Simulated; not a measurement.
Input:

Ag$_{2}$S:
```
Ag2S
1.0
    3.46740     2.32578     0.00000
   -3.46740     2.32578     0.00000
   -0.00114     0.00000     7.21411
Ag S
4 2
Direct
  0.99861   0.00139   0.49944
  0.60488   0.39512   0.74954
  0.39210   0.60790   0.24956
  0.99837   0.00163   0.99944
  0.77189   0.22811   0.24949
  0.22510   0.77490   0.74955
```

This is the PBEsol-relaxed structure.

Question: All from DFT-PBEsol with PAW potentials, unless another level is named. Estimate the Bader charges.

Answer: Ag +0.28 to +0.30, S -0.58 e.

Space group Cmcm within a small tolerance (strictly Cm). The workflow started from a Materials Project entry (that database holds measured and hypothetical structures alike); the Crystallography Open Database copy checked does not list it. COD files the formula under space group No. 4, 14, so this cell is another polymorph or a model. Whether it is the stable phase at ambient conditions was not checked. The cell was relaxed with PBEsol under the symmetry of its start; its stability against distortions is not shown here. No spin polarisation was allowed.

Potentials: the later of the program's two PAW sets.
